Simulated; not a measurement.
AlN (rock salt), relaxed with HSE06 (plane waves, PAW): a = 4.030 Å, b = 4.030 Å, c = 4.030 Å, α = 90.00°, β = 90.00°, γ = 90.00°.

```
Quantity              Result
--------------------  ------
gap (eV)                6.14
B₀ by P(V) fit (GPa)     280
```

Task: The same phase is relaxed and computed with r²SCAN in the same code. What are the cell and these values now?

Result: a = b = c = 4.0377 Å, α = β = γ = 90.00°.

gap (eV): 5.52
B₀ by P(V) fit (GPa): 276

Not the usual ambient phase: AlN, rock salt. All cells were relaxed under the symmetry of their starts (and spin orders); stability against distortions was not tested throughout.

Potentials: the later of the program's two PAW sets.

The program is a plane-wave DFT code.
